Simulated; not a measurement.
A run. Input:

Input:
```yaml
crystal:
  lattice:
    - [1.936422963, -5.130138636, 0.0]
    - [1.936422963, 5.130138636, 0.0]
    - [0.0, 0.0, 10.2956023883]
  atoms:
    - { symbol: Ta, position: [0.196775507, 0.803224493, 0.25] }
    - { symbol: Ta, position: [0.803224493, 0.196775507, 0.75] }
    - { symbol: Ta, position: [0.8666595269, 0.1333404731, 0.4400415008] }
    - { symbol: Ta, position: [0.1333404731, 0.8666595269, 0.5599584992] }
    - { symbol: Ta, position: [0.1333404731, 0.8666595269, 0.9400415008] }
    - { symbol: Ta, position: [0.8666595269, 0.1333404731, 0.0599584992] }
    - { symbol: N, position: [0.0469829652, 0.9530170348, 0.3812373053] }
    - { symbol: N, position: [0.9530170348, 0.0469829652, 0.6187626947] }
    - { symbol: N, position: [0.9530170348, 0.0469829652, 0.8812373053] }
    - { symbol: N, position: [0.0469829652, 0.9530170348, 0.1187626947] }
    - { symbol: N, position: [0.6920590809, 0.3079409191, 0.5740712472] }
    - { symbol: N, position: [0.3079409191, 0.6920590809, 0.4259287528] }
    - { symbol: N, position: [0.3079409191, 0.6920590809, 0.0740712472] }
    - { symbol: N, position: [0.6920590809, 0.3079409191, 0.9259287528] }
    - { symbol: N, position: [0.2369925936, 0.7630074064, 0.75] }
    - { symbol: N, position: [0.7630074064, 0.2369925936, 0.25] }
kpoints:
  mp_grid: { grid: [8, 8, 3] }
  band_path:
    path:
      - [[0.0, 0.0, 0.0], [-0.5, 0.5, 0.0], [-0.2856190436, 0.7143809564, 0.0]]  # Γ-Y-C_0
      - [[0.2856190436, 0.2856190436, 0.0], [0.0, 0.0, 0.0], [0.0, 0.0, 0.5], [0.2856190436, 0.2856190436, 0.5]]  # Σ_0-Γ-Z-A_0
      - [[-0.2856190436, 0.7143809564, 0.5], [-0.5, 0.5, 0.5], [-0.5, 0.5, 0.0]]  # E_0-T-Y
      - [[0.0, 0.0, 0.0], [0.0, 0.5, 0.0], [0.0, 0.5, 0.5], [0.0, 0.0, 0.5], [-0.5, 0.5, 0.5]]  # Γ-S-R-Z-T
      - [VBM, CBM]
    npoints: 5
hamiltonian:
  xc: r2scan
  pseudopotentials: { kind: paw }
scf:
  n_extra_bands: 32
  convergence: { dr2_threshold: 0.0000000001 }
  occupations: { method: fixed }
checkpoint: { write: static.run }
output:
  forces: true
  stress: true
  eigenvalues: true
  cutoff_correction: 700 eV
  dos:
    e_range: [-15.0, 12.0]
    de: 0.05
    nscf_kmesh: { grid: [12, 12, 4] }
    projected: { site_lists: { cell: [N, Ta] } }
```

Output (shortened):

```
Pseudopotential: Ta, paw, valence charge 13
Pseudopotential: N, paw, valence charge 5
Functional definition: r2SCAN
Crystal: 16 atoms, lattice volume = 204.555 Å³
Basis set: ecut = 500 eV, 5125 PW (Γ), exchange–correlation on 160×160×320 points (64 copies of the dense FFT grid, shifted against one another)
Bands: 96, of which v1, the nominal top of the filled ones, is band 64 counted from 1 (63 counted from 0)
Symmetry: 8 space group operations
Space group: Cmcm (ITA 63), of the structure as read, at distance tolerance 5.9e-5 Å
k-points: 42 of 192
SCF iter   1: F=—  HF=-63534.180808 eV  |F-HF|=—  |Δ(HF+E_count)|=         —  Δρ=1.27e-2  dr2=3.57e-1  dr2_τ=1.47e0  ethr=1.77e-3  ⟨swp⟩=5.0  Hψ=13901  notcnv=0  defer=1236
preconditioner: auto → Resta (q_TF=auto, 2.523 Å⁻¹)
SCF iter   2: F=—  HF=-63534.405489 eV  |F-HF|=—  |Δ(HF+E_count)|=   2.25e-1  Δρ=6.73e-3  dr2=4.03e-2  dr2_τ=1.50e-2  ethr=2.79e-4  ⟨swp⟩=2.0  Hψ=6433  notcnv=0  defer=1251
SCF iter   3: F=—  HF=-63534.410602 eV  |F-HF|=—  |Δ(HF+E_count)|=   5.11e-3  Δρ=2.76e-3  dr2=8.97e-3  dr2_τ=1.12e-3  ethr=3.15e-5  ⟨swp⟩=3.0  Hψ=4668  notcnv=0  defer=1260
SCF iter   4: F=—  HF=-63534.411831 eV  |F-HF|=—  |Δ(HF+E_count)|=   1.23e-3  Δρ=5.55e-4  dr2=5.80e-4  dr2_τ=1.48e-4  ethr=7.01e-6  ⟨swp⟩=2.0  Hψ=4368  notcnv=0  defer=1260
SCF iter   5: F=—  HF=-63534.411825 eV  |F-HF|=—  |Δ(HF+E_count)|=   5.73e-6  Δρ=1.79e-4  dr2=5.89e-5  dr2_τ=6.49e-6  ethr=4.53e-7  ⟨swp⟩=2.0  Hψ=4638  notcnv=0  defer=1176
SCF iter   6: F=—  HF=-63534.411848 eV  |F-HF|=—  |Δ(HF+E_count)|=   2.34e-5  Δρ=5.81e-5  dr2=8.98e-6  dr2_τ=7.79e-7  ethr=4.60e-8  ⟨swp⟩=2.0  Hψ=4218  notcnv=0  defer=1074
SCF iter   7: F=—  HF=-63534.411906 eV  |F-HF|=—  |Δ(HF+E_count)|=   5.78e-5  Δρ=1.62e-5  dr2=7.85e-7  dr2_τ=1.01e-7  ethr=7.02e-9  ⟨swp⟩=2.0  Hψ=4754  notcnv=0  defer=1074
SCF iter   8: F=—  HF=-63534.411906 eV  |F-HF|=—  |Δ(HF+E_count)|=   1.80e-7  Δρ=7.42e-6  dr2=1.34e-7  dr2_τ=1.40e-8  ethr=6.13e-10  ⟨swp⟩=2.0  Hψ=4582  notcnv=0  defer=1074
SCF iter  12: F=-63534.411906 eV  HF=-63534.411906 eV  |F-HF|=2.18e-11  |Δ(HF+E_count)|=  2.26e-10  Δρ=5.83e-8  dr2=8.86e-12  dr2_τ=6.93e-13  ethr=1.00e-12  ⟨swp⟩=12.7  Hψ=21855  notcnv=0
SCF 1 converged in 12 iterations: F = -63534.411906 eV  dr2 = 8.86e-12
NSCF: frozen V_eff on 52 k-points
NSCF: frozen V_eff on 52 k-points
NSCF: frozen V_eff on 52 k-points
NSCF: frozen V_eff on 35 k-points
NSCF: frozen V_eff on 11 k-points
NSCF: frozen V_eff on 18 k-points
NSCF: frozen V_eff on 8 k-points
NSCF: frozen V_eff on 18 k-points
NSCF: frozen V_eff on 5 k-points
NSCF: frozen V_eff on 7 k-points
NSCF: frozen V_eff on 5 k-points
NSCF: frozen V_eff on 13 k-points
NSCF: frozen V_eff on 65 k-points
NSCF: frozen V_eff on 129 k-points
SCF converged after 12 iterations
Free energy (F): -63534.411906 eV
Harris-Foulkes:  -63534.411906 eV  (|F-HF|=2.18e-11)
Internal energy: -63534.411906 eV  (E = F + TS)
E sigma→0 (E₀):  -63534.411906 eV
Estimated correction to a cutoff of 700 eV: -0.038832 eV
Fermi energy:    11.673440 eV
--- Per-component energies (eV) ---
  E_band       = -1115.723640
  E_kinetic    = 3505.209475
  E_local      = -7474.366214  (includes V_loc(G=0)·N_el)
  E_nonlocal   = 538.286220
  E_hartree    = 2647.454753
  E_xc         = -1824.040553
  E_vxc        = -2176.294122  (∫ρ·V_xc dr)
  E_paw        = -51825.849713  (= ΣΔE_a)
  E_vpaw       = -918.035363  (= ΣTr[D̂ρ^β])
  E_aug_tail   = 0.000642  (compensation charges beyond the density's cutoff)
  E_vtau       = 114.566165  (kinetic-family band-sum trace: ∫τ·v_τ [+ j·A + Jᵃ·Aᵃ] dr)
  E_ewald      = -9096.273188
  E_core_change = -4.833327  (= ΣΔE_core)
  E_smearing   =  0.000000  (= −TS)
  E_closure    =  0.000000  (closes the sum)
  Σ components = -63534.411906   (vs F -63534.411906, Δ=0.00e0)
  [band-id]    e_kinetic+e_local+e_nonlocal+2·e_hartree+e_vxc+e_vpaw+e_augmentation_tail+e_vtau = -1115.723692   (vs E_band -1115.723640, Δ=-5.20e-5)
--- Forces (eV/Å), atoms counted from 1 ---
  atom   1  Ta     0.00000000     0.00148371     0.00000000
  atom   2  Ta     0.00000000    -0.00148371     0.00000000
  atom   3  Ta     0.00000000     0.00267639    -0.00223009
  atom   4  Ta     0.00000000    -0.00267639     0.00223009
  atom   5  Ta     0.00000000    -0.00267639    -0.00223009
  atom   6  Ta     0.00000000     0.00267639     0.00223009
  atom   7  N      0.00000000     0.00111108    -0.00039659
  atom   8  N      0.00000000    -0.00111108     0.00039659
  atom   9  N      0.00000000    -0.00111108    -0.00039659
  atom  10  N      0.00000000     0.00111108     0.00039659
  atom  11  N      0.00000000    -0.00152997    -0.00264562
  atom  12  N      0.00000000     0.00152997     0.00264562
  atom  13  N      0.00000000     0.00152997    -0.00264562
  atom  14  N      0.00000000    -0.00152997     0.00264562
  atom  15  N      0.00000000     0.00412086     0.00000000
  atom  16  N      0.00000000    -0.00412086     0.00000000
  max |Σ_I F_I| component: 1.73e-17 eV/Å
--- Stress (GPa, compression-positive) ---
       -0.012602       0.000000       0.000000
        0.000000       0.007190       0.000000
        0.000000       0.000000       0.009610
  P = ⅓ Tr σ = 0.0014 GPa (0.014 kbar)
--- Band table (eV; the first three rows and the last of 42) ---
  k-point 0: bands = ["-58.2993", "-58.2986", "-58.1089", "-58.1085", "-58.0838", "-58.0835", "-24.3339", "-24.3072", "-24.2798", "-24.1576", "-24.1572", "-24.1561", "-24.1465", "-24.1094", "-23.9893", "-23.9590", "-23.9478", "-23.9436", "-23.9386", …
  k-point 1: bands = ["-58.2991", "-58.2988", "-58.1088", "-58.1086", "-58.0837", "-58.0836", "-24.3263", "-24.3133", "-24.2651", "-24.2184", "-24.1547", "-24.1493", "-24.1182", "-24.1087", "-23.9649", "-23.9546", "-23.9514", "-23.9448", "-23.9400", …
  k-point 2: bands = ["-58.2991", "-58.2985", "-58.1083", "-58.1079", "-58.0842", "-58.0839", "-24.3327", "-24.3111", "-24.2706", "-24.1750", "-24.1662", "-24.1576", "-24.1571", "-24.1104", "-23.9958", "-23.9686", "-23.9594", "-23.9466", "-23.9360", …
  k-point 41: bands = ["-58.2990", "-58.2988", "-58.1006", "-58.1005", "-58.0920", "-58.0918", "-24.3365", "-24.3037", "-24.1888", "-24.1819", "-24.1584", "-24.1508", "-24.1444", "-24.1173", "-24.0278", "-24.0038", "-23.9797", "-23.9672", "-23.8905", …
```

Cost: roughly 600 core-seconds on shared cores.

The first step of the workflow began from a Materials Project structure, measured or hypothetical; the Crystallography Open Database files this formula in space group No. 63, but the cells were not matched. Whether it is the stable phase at ambient conditions was not checked. The cell was relaxed with r²SCAN under the symmetry of its start; whether a distortion lowers the energy is not shown. The run is not spin-polarised. Scalar-relativistic: spin–orbit coupling is off unless named, which matters more the heavier the elements.

Potentials: the later of the program's two PAW sets.

The program is a plane-wave DFT code.
